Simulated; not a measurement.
## Data sheet: SiO₂ (DFT)

SiO₂:
```
SiO2
1.0
    5.08364     0.00000     0.00000
    0.00000     5.08364     0.00000
    0.00000     0.00000     7.09998
Si O
4 8
Direct
  0.29387   0.29387   0.00000
  0.79387   0.20613   0.75000
  0.20613   0.79387   0.25000
  0.70613   0.70613   0.50000
  0.24118   0.09348   0.17423
  0.74118   0.40652   0.57577
  0.25882   0.59348   0.07577
  0.75882   0.90652   0.67423
  0.90652   0.75882   0.32577
  0.40652   0.74118   0.42423
  0.59348   0.25882   0.92423
  0.09348   0.24118   0.82577
```

Space group P4_12_12 (No. 92); conventional cell a = 5.0836 Å, b = 5.0836 Å, c = 7.1000 Å, α = 90.00°, β = 90.00°, γ = 90.00°.

Method: PBE in a plane-wave PAW code. The cell and atoms are relaxed at this level. Other levels are named where they apply.

Cell and energy:

```
Property                                                       Result
-----------------------------------------------------  --------------
Volume per atom                                              15.29 Å³
Density                                                    2.17 g/cm³
Formation energy from the elements (no fitted shifts)  -2766 meV/atom
```

Electronic structure:

```
Property                                               Value
-----------------------  -----------------------------------
Band gap                                    5.51 eV (direct)
Valence-band maximum                                    at Γ
Conduction-band minimum                                 at Γ
Electron effective mass                  0.54 mₑ (isotropic)
Hole effective mass      1.6, 1.9, 1.9 mₑ (principal values)
```

Mechanics:

```
Property                               Value
----------------------------------  --------
Bulk modulus (Birch–Murnaghan fit)  15.8 GPa
Pressure derivative B′                   2.9
```

The cell was relaxed with PBE under the symmetry of its start. The references are the lowest solids computed at this level, not always the standard phases (solids in place of the gases).

Potentials: the later of the program's two PAW sets.
